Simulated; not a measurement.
An unnamed-code run. Input:

Unnamed-code input:
```yaml
crystal:
  lattice:
    - [0.0, 2.715, 2.715]
    - [2.715, 0.0, 2.715]
    - [2.715, 2.715, 0.0]
  atoms:
    - { symbol: Si, position: [0.5, 0.5, 0.5] }
    - { symbol: Si, position: [0.75, 0.75, 0.75] }
kpoints:
  mp_grid: { grid: [8, 8, 8] }
basis: { xc_grid: 2 }
hamiltonian:
  xc: pbesol
  pseudopotentials: { kind: paw }
scf:
  occupations: { method: gaussian, width: 0.05 }
relax:
  f_tol: 0.02
  max_steps: 150
  cell: {}
output: { eigenvalues: true }
```

Output (shortened):

```
Relaxation: its limit of steps is 150 (relax.max_steps)
Pseudopotentials: kind: paw
Pseudopotential: Si, paw, valence charge 4
Functional definition: PBEsol
Crystal: 2 atoms, lattice volume = 40.026 Å³
Basis set: ecut = 420 eV, 749 PW (Γ), exchange–correlation on 54×54×54 points (8 copies of the dense FFT grid, shifted against one another)
Bands: 8, of which v1, the nominal top of the filled ones, is band 4 counted from 1 (3 counted from 0)
Symmetry: 48 space group operations
Space group: Fd-3m (ITA 227), of the structure as read, at distance tolerance 3.4e-5 Å
k-points: 29 of 512
PAW frozen core: Si, regenerated for the run's functional, and the local potential with it
Initial wavefunctions: pseudopotential atomic-orbital guess
Eigensolver: davidson
Functional: x = pbesol(κ = 0.804, μ = 0.12345679012345678), c = pbesol(β = 0.046)
SCF iter   1: F=—  HF=-1242.981159 eV  |F-HF|=—  |Δ(HF+E_count)|=         —  Δρ=2.80e-3  dr2=3.47e-3  ethr=1.77e-3  ⟨swp⟩=5.9  Hψ=2032  notcnv=0
all-band conjugate gradients solve this SCF's bands
preconditioner: auto → none
SCF iter   2: F=—  HF=-1242.980814 eV  |F-HF|=—  |Δ(HF+E_count)|=   3.45e-4  Δρ=1.06e-3  dr2=4.16e-4  ethr=4.34e-5  ⟨swp⟩=2.2  Hψ=544  notcnv=0
SCF iter   3: F=—  HF=-1242.980799 eV  |F-HF|=—  |Δ(HF+E_count)|=   1.51e-5  Δρ=1.75e-4  dr2=7.42e-6  ethr=5.20e-6  ⟨swp⟩=2.0  Hψ=346  notcnv=0
SCF iter   4: F=—  HF=-1242.980797 eV  |F-HF|=—  |Δ(HF+E_count)|=   1.91e-6  Δρ=1.61e-5  dr2=7.89e-8  ethr=9.27e-8  ⟨swp⟩=1.9  Hψ=321  notcnv=0
iter 5 did not close the SCF: its close was put off for the readings that it lacked (scf_convergence_deferred on its scf_iter line)
SCF iter   5: F=-1242.980797 eV  HF=-1242.980797 eV  |F-HF|=4.79e-10  |Δ(HF+E_count)|=   1.23e-8  Δρ=4.37e-6  dr2=4.24e-9  ethr=9.86e-10  ⟨swp⟩=2.0  Hψ=328  notcnv=0
SCF iter   6: F=-1242.980797 eV  HF=-1242.980797 eV  |F-HF|=2.09e-11  |Δ(HF+E_count)|=  8.79e-10  Δρ=4.78e-7  dr2=6.15e-11  ethr=5.30e-11  ⟨swp⟩=1.6  Hψ=733  notcnv=0
SCF 1 converged in 6 iterations: F = -1242.980797 eV  dr2 = 6.15e-11
relax step   1: F+E_penalty+E_count = -1242.98079687 eV  Δ(F+E_penalty+E_count) = +0.000e0 eV  max|allowed force component| = 1.850e-17 eV/Å  Δτ_max = 0.0000 Å  P = +0.199 GPa  Ω = 40.026 Å³  (6 SCF iters, dr2 threshold 1.00e-7 eV, accepted)
density extrapolation: transplant  |δρ|_rms = 4.044e-2 e/Å³  SAD shift = 3.491e-4 e/Å³
Crystal: 2 atoms, lattice volume = 40.090 Å³
Initial density: handed on by an earlier stage of this run
Initial wavefunctions: those handed on with the density
iter 1 solved again at ethr=6.17e-8 eV; its pass at ethr=3.10e-3 eV (dr2=4.94e-6 eV) is discarded
SCF iter   1: F=—  HF=-1242.980843 eV  |F-HF|=—  |Δ(HF+E_count)|=         —  Δρ=9.49e-5  dr2=5.11e-6  ethr=6.17e-8  ⟨swp⟩=2.1  Hψ=2093  notcnv=0
preconditioner: auto → none
SCF iter   2: F=—  HF=-1242.980835 eV  |F-HF|=—  |Δ(HF+E_count)|=   7.97e-6  Δρ=3.58e-5  dr2=6.43e-7  ethr=6.17e-8  ⟨swp⟩=1.6  Hψ=284  notcnv=0
SCF iter   3: F=-1242.980835 eV  HF=-1242.980835 eV  |F-HF|=7.42e-10  |Δ(HF+E_count)|=   1.85e-7  Δρ=4.07e-6  dr2=4.74e-9  ethr=1.24e-9  ⟨swp⟩=5.5  Hψ=1085  notcnv=0
SCF 2 converged in 3 iterations: F = -1242.980835 eV  dr2 = 4.74e-9
relax step   2: F+E_penalty+E_count = -1242.98083462 eV  Δ(F+E_penalty+E_count) = -3.775e-5 eV  max|allowed force component| = 5.551e-17 eV/Å  Δτ_max = 0.0000 Å  P = +0.047 GPa  Ω = 40.090 Å³  energy of the carried Pulay correction = -1.146e-5 eV  (3 SCF iters, dr2 threshold 9.88e-8 eV, accepted)
Crystal: 2 atoms, lattice volume = 40.090 Å³
Initial wavefunctions: pseudopotential atomic-orbital guess (no wavefunctions were taken with the density)
iter 1 solved again at ethr=8.90e-8 eV; its pass at ethr=3.10e-3 eV (dr2=7.12e-6 eV) is discarded
SCF iter   1: F=—  HF=-1242.980845 eV  |F-HF|=—  |Δ(HF+E_count)|=         —  Δρ=4.10e-6  dr2=4.80e-9  ethr=8.90e-8  ⟨swp⟩=3.0  Hψ=2765  notcnv=0
preconditioner: auto → none
SCF iter   2: F=—  HF=-1242.980837 eV  |F-HF|=—  |Δ(HF+E_count)|=   8.13e-6  Δρ=2.02e-6  dr2=1.16e-9  ethr=6.00e-11  ⟨swp⟩=2.2  Hψ=346  notcnv=0
SCF iter   3: F=-1242.980837 eV  HF=-1242.980837 eV  |F-HF|=2.96e-12  |Δ(HF+E_count)|=  5.43e-10  Δρ=1.65e-7  dr2=6.15e-12  ethr=1.00e-12  ⟨swp⟩=5.0  Hψ=1219  notcnv=0
SCF 3 converged in 3 iterations: F = -1242.980837 eV  dr2 = 6.15e-12
relax step   3: F+E_penalty+E_count = -1242.98083724 eV  Δ(F+E_penalty+E_count) = -2.618e-6 eV  max|allowed force component| = 8.384e-17 eV/Å  Δτ_max = 0.0000 Å  P = +0.047 GPa  Ω = 40.090 Å³  stress off target by 4.73e-2 GPa  SCF on the basis re-selected at this cell (its energy is not comparable with the rows above)  (3 SCF iters)
basis re-selected at this cell: Δ(F+E_penalty+E_count) = -2.618e-6 eV, ΔP = +0.000 GPa vs the last step
the relaxation is at rest under the 48 symmetry operations that the run kept from its start: a minimum is not shown …
SCF converged after 3 iterations
Stability not checked (too_few_readings)
Free energy (F): -1242.980837 eV
Harris-Foulkes:  -1242.980837 eV  (|F-HF|=2.96e-12)
Internal energy: -1242.980837 eV  (E = F + TS)
E sigma→0 (E₀):  -1242.980837 eV
Fermi energy:    6.423634 eV
--- Per-component energies (eV) ---
  E_band       = 8.711499
  E_kinetic    = 80.556923
  E_local      = -54.694389  (includes V_loc(G=0)·N_el)
  E_nonlocal   = 52.106394
  E_hartree    = 14.657388
  E_xc         = -109.334668
  E_vxc        = -93.631484  (∫ρ·V_xc dr)
  E_paw        = -997.896475  (= ΣΔE_a)
  E_vpaw       = -4.940728  (= ΣTr[D̂ρ^β])
  E_aug_tail   = 0.000012  (compensation charges beyond the density's cutoff)
  E_ewald      = -228.439144
  E_core_change = 0.063121  (= ΣΔE_core)
  E_smearing   =  0.000000  (= −TS)
  E_closure    = 0.000000  (closes the sum)
  Σ components = -1242.980837   (vs F -1242.980837, Δ=0.00e0)
  [band-id]    e_kinetic+e_local+e_nonlocal+2·e_hartree+e_vxc+e_vpaw+e_augmentation_tail = 8.711505   (vs E_band 8.711499, Δ=5.94e-6)
--- Forces (eV/Å), atoms counted from 1 ---
  atom   1  Si     0.00000000     0.00000000     0.00000000
  atom   2  Si     0.00000000     0.00000000     0.00000000
  max |Σ_I F_I| component: 5.55e-17 eV/Å
--- Stress (GPa, compression-positive) ---
        0.047318       0.000000       0.000000
        0.000000       0.047318       0.000000
        0.000000       0.000000       0.047318
  P = ⅓ Tr σ = 0.0473 GPa (0.473 kbar)
  The stress holds the Pulay correction. Without it, at fixed plane waves, as pw.x and ABINIT print it: P = 0.0185 GPa
  The stress includes an estimate of the error left by incomplete SCF convergence (largest component  0.0000 GPa; it does not cover the PAW one-centre terms).
--- Band table (eV; the first three rows and the last of 29) ---
  k-point 0: bands = ["-5.8094", "6.1707", "6.1707", "6.1707", "8.6894", "8.6894", "8.6894", "9.4674"]
  k-point 1: bands = ["-5.6047", "4.5582", "5.8787", "5.8787", "8.6113", "9.1164", "9.1164", "10.8191"]
  k-point 2: bands = ["-5.0073", "2.2216", "5.4065", "5.4065", "8.1253", "9.6296", "9.6296", "13.0000"]
  k-point 28: bands = ["-1.4855", "-1.4855", "2.2715", "2.2715", "10.3456", "10.3456", "11.1102", "11.1102"]
  band table: 8 of 8 bands, residual norms ≤ 1.0e-3 eV
--- Relaxed structure (2 steps of the walk, 2 accepted, 1 SCFs on fresh bases) ---
  F+E_penalty+E_count = -1242.98083724 eV   max|allowed force component| = 8.384e-17 eV/Å   (the final SCF, on the basis selected at the relaxed cell)
to start a new deck from the relaxed geometry:
  cell:  # Å, volume = 40.0900 Å³
    - [0.0, 2.716451503254249, 2.716451503254249]
    - [2.716451503254249, 0.0, 2.716451503254249]
    - [2.716451503254249, 2.716451503254249, 0.0]
  atoms:
    - { symbol: Si, position: [0.5, 0.5, 0.5] }
    - { symbol: Si, position: [0.75, 0.75, 0.75] }
```

Cost: very roughly 2.4 core-seconds on shared cores.

The PBEsol relaxation kept the symmetry of its start.

Potentials: the later of the program's two PAW sets.

The unnamed code is a plane-wave DFT program.
